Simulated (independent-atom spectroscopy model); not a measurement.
**X-ray reflectivity of Rh / Hf / SrTiO₃ / GaN**

Simulated: specular X-ray reflectivity by Parratt recursion with Névot-Croce roughness and Henke factors; no beam divergence or background; θ is the grazing angle of incidence, not 2θ. Photon energy 8047.8 eV; layers from the top.

| layer | density (g/cm³) | thickness (nm) | roughness of its top (nm) |
| --- | --- | --- | --- |
| Rh | 11.44 | 4.22 | 0.23 |
| Hf | 12.31 | 54.7 | 0.3 |
| SrTiO₃ | 4.66 | 5.43 | 0.68 |
| GaN | 6.15 | substrate | 0.91 |

(θ (°), log₁₀ R): (0.070, -0.01), (0.090, -0.01), (0.110, -0.02), (0.130, -0.02), (0.150, -0.02), (0.170, -0.03), (0.190, -0.03), (0.210, -0.04), (0.230, -0.04), (0.250, -0.05), (0.270, -0.05), (0.290, -0.06), (0.310, -0.07), (0.330, -0.08), (0.350, -0.09), (0.370, -0.10), (0.390, -0.12), (0.410, -0.16), (0.430, -0.25), (0.450, -0.42), (0.470, -0.58), (0.490, -0.76), (0.510, -0.81), (0.530, -1.01), (0.550, -0.99), (0.570, -1.20), (0.590, -1.20), (0.610, -1.27), (0.630, -1.47), (0.650, -1.37), (0.670, -1.55), (0.690, -1.66), (0.710, -1.57), (0.730, -1.76), (0.750, -1.87), (0.770, -1.77), (0.790, -1.93), (0.810, -2.09), (0.830, -1.97), (0.850, -2.07), (0.870, -2.30), (0.890, -2.19), (0.910, -2.20), (0.930, -2.46), (0.950, -2.43), (0.970, -2.33), (0.990, -2.55), (1.010, -2.69), (1.030, -2.49), (1.050, -2.60)

The reflectivity stays below one half from 0.45° on. Away from its ends the grid shows 8 minima deeper than 0.02 in log₁₀ R, and log₁₀ R is -2.6 at 1.05°. Above the critical angle this step would barely resolve the fastest fringes.
